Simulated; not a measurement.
P (simple cubic, space group No. 221) at seven volumes, the unnamed program at the r²SCAN level (PAW), scaled uniformly. One row is withheld.

```
V (Å³/atom)  P (GPa)
-----------  -------
13.111         14.51
13.543          8.67
13.975             ?
14.407          0.00
14.839         -3.50
15.272         -6.22
15.704         -8.37
```

### Question
Fit the shown pressures and predict the withheld one.

### Answer
P = (3/2)B₀(x^(7/2) − x^(5/2))[1 + (3/4)(B′ − 4)(x − 1)] with x = (V₀/V)^(2/3). Least squares on the six rows gives V₀ = 14.394 Å³/atom, B₀ = 122 GPa, B′ = 5.26. At V = 13.975, x = 1.0199 and P = 3.90 GPa. The run itself gave 4.16 GPa.

Space group Pm-3m (simple cubic). This is a known high-pressure phase of the composition, computed here without thermal effects at pressures from -8.4 to 14.5 GPa. The r²SCAN relaxation kept the symmetry of its start; phonons on a q-mesh at the relaxed, zero-pressure volume show no instability.

Potentials: the later of the program's two PAW sets.
